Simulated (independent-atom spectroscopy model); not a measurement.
**X-ray reflectivity of NiO / BN / WSe₂ / GaAs**

Simulated: specular X-ray reflectivity by Parratt recursion with Névot-Croce roughness and Henke factors; no beam divergence or background; θ is the grazing angle of incidence, not 2θ. Photon energy 6930.3 eV; layers from the top.

```tsv
layer	density (g/cm³)	thickness (nm)	roughness of its top (nm)
NiO	6.47	4.75	0.62
BN	1.81	18.2	0.41
WSe₂	9.04	42.3	0.96
GaAs	5.32	substrate	0.53
```

| θ (°) | log₁₀ R |
| --- | --- |
| 0.07 | 0.00 |
| 0.09 | 0.00 |
| 0.11 | -0.01 |
| 0.13 | -0.01 |
| 0.15 | -0.01 |
| 0.17 | -0.01 |
| 0.19 | -0.01 |
| 0.21 | -0.02 |
| 0.23 | -0.02 |
| 0.25 | -0.03 |
| 0.27 | -0.06 |
| 0.29 | -0.41 |
| 0.31 | -0.06 |
| 0.33 | -0.04 |
| 0.35 | -0.04 |
| 0.37 | -0.06 |
| 0.39 | -0.10 |
| 0.41 | -0.24 |
| 0.43 | -0.66 |
| 0.45 | -0.45 |
| 0.47 | -0.41 |
| 0.49 | -0.39 |
| 0.51 | -0.52 |
| 0.53 | -0.57 |
| 0.55 | -0.73 |
| 0.57 | -1.12 |
| 0.59 | -1.30 |
| 0.61 | -1.84 |
| 0.63 | -1.95 |
| 0.65 | -1.48 |
| 0.67 | -1.49 |
| 0.69 | -1.36 |
| 0.71 | -1.21 |
| 0.73 | -1.30 |
| 0.75 | -1.52 |
| 0.77 | -1.57 |
| 0.79 | -1.67 |
| 0.81 | -2.12 |
| 0.83 | -2.74 |
| 0.85 | -2.49 |
| 0.87 | -2.68 |
| 0.89 | -2.65 |
| 0.91 | -2.20 |
| 0.93 | -2.12 |
| 0.95 | -2.35 |
| 0.97 | -2.50 |
| 0.99 | -2.41 |
| 1.01 | -2.53 |
| 1.03 | -3.05 |
| 1.05 | -4.48 |

The reflectivity stays below one half from 0.43° on. Away from its ends the grid shows 6 minima deeper than 0.02 in log₁₀ R, and log₁₀ R is -4.5 at 1.05°. Above the critical angle this step would barely resolve the fastest fringes.
